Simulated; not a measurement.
ZrGeO:
```yaml
crystal:
  lattice:
    - [3.40328, 0.00000, 0.00000]
    - [0.00000, 3.40328, 0.00000]
    - [0.00000, 0.00000, 7.28054]
  atoms:
    - { symbol: Zr, position: [0.00000, 0.50000, 0.68627] }
    - { symbol: Zr, position: [0.50000, 0.00000, 0.31373] }
    - { symbol: Ge, position: [0.00000, 0.00000, 0.00000] }
    - { symbol: Ge, position: [0.50000, 0.50000, 0.00000] }
    - { symbol: O, position: [0.50000, 0.00000, 0.60748] }
    - { symbol: O, position: [0.00000, 0.50000, 0.39252] }
```

Relaxed with r²SCAN. Special points in fractions of this cell's reciprocal vectors: Γ (0.000, 0.000, 0.000); X (0.000, 0.500, 0.000); M (0.500, 0.500, 0.000); Z (0.000, 0.000, 0.500); R (0.000, 0.500, 0.500); A (0.500, 0.500, 0.500).

Question: List the band energies nearest the Fermi level at these points for plane-wave PAW r²SCAN.

Answer: In eV from the Fermi level; about four levels below and three above (degenerate sets whole), none deeper than 8.9 eV; points with the same levels are listed once.

```json
[
 {"k": "Γ", "below": "-3.28 -3.25 -3.25 -2.36", "above": "0.28 0.45 0.67"},
 {"k": "X", "below": "-2.46 -2.46 -0.32 -0.32", "above": "0.09 0.09 2.42 2.42"},
 {"k": "M", "below": "-5.14 -5.14 -2.83 -2.83", "above": "1.68 1.68 1.89 1.89"},
 {"k": "Z", "below": "-3.30 -3.21 -3.21 -3.00", "above": "0.69 0.96 0.96"},
 {"k": "R", "below": "-3.39 -3.39 -0.03 -0.03", "above": "0.45 0.45 2.17 2.17"},
 {"k": "A", "below": "-5.03 -5.03 -3.08 -3.08", "above": "1.07 1.07 2.12 2.12"}
]
```

Space group P4/nmm. The start of the workflow was typed in or built on a structure type; neither database checked (COD, Materials Project) lists it. Its standing as an ambient phase is unchecked. Symmetry was held in the r²SCAN relaxation; whether a distortion lowers the energy is not shown. No spin polarisation was allowed. Scalar-relativistic: spin–orbit coupling is off unless named, which matters more the heavier the elements.

Potentials: the earlier of the program's two PAW sets. The files were generated under PBE; for other functionals the program regenerates the frozen cores, and for LDA and PBEsol the local potential too.
